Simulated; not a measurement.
Monolayer W2CS2 (M2XT2 MXene (fcc sites)-type, P-3m1 in the vacuum cell, 5 atoms) under equal strain ε along x and y, atoms relaxed, r²SCAN+D4 (plane waves, PAW). Strained cells keep size and symmetry, so buckling is not allowed; words on stability below refer to the unstrained layer.

| ε (%) | tension xx (N/m) |
|---|---|
| -4 | -11.38 |
| -2 | -5.50 |
| 0 | -0.01 |
| 2 | ? |
| 4 | 8.12 |

### Question
Fit the shown tensions and predict the withheld one.

### Answer
A parabola gives σ = -0.10 + 244.5ε + (-965)ε² N/m, whose slope estimates C11 + C12. At ε = 0.02 that is 4.40 N/m. The run itself gave 4.22 N/m.

The layer was typed in or built on a layer type; whether it exists free-standing was not checked. Symmetry was held in the r²SCAN+D4 relaxation; whether a distortion lowers the energy is not shown. No spin polarisation was allowed. Spin–orbit coupling is left out wherever it is not named.

Potentials: the later of the program's two PAW sets.
